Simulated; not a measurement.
Data:

MnGe₂:
```yaml
crystal:
  lattice:
    - [3.30939, 0.00000, 0.00000]
    - [0.00000, 3.30939, 0.00000]
    - [0.00000, 0.00000, 8.02068]
  atoms:
    - { symbol: Mn, position: [0.00000, 0.00000, 0.00000] }
    - { symbol: Ge, position: [0.00000, 0.00000, 0.34078] }
    - { symbol: Ge, position: [0.00000, 0.00000, 0.65922] }
    - { symbol: Mn, position: [0.50000, 0.50000, 0.50000] }
    - { symbol: Ge, position: [0.50000, 0.50000, 0.84078] }
    - { symbol: Ge, position: [0.50000, 0.50000, 0.15922] }
```
The run is spin-polarised.

This is the PBE-relaxed structure.

### Question
All from DFT-PBE with PAW potentials, unless another level is named. Give the Bader charges.

### Answer
Mn +0.37, Ge -0.19 e.

Space group I4/mmm (MoSi2 or CaC2 type). The cell is a constructed one: a structure type filled with these elements; neither database checked (COD, Materials Project) lists it. Its standing as an ambient phase is unchecked. The cell keeps a stress of up to 0.3 GPa. Symmetry was held in the PBE relaxation, as lowered by the spin order; its stability against distortions is not shown here. Magnetic state: antiferromagnetic, chosen from 4 collinear starts compared on coarse meshes (ties went to the first, and starts can fall back to one state), not a proven ground state.

Potentials: the later of the program's two PAW sets.
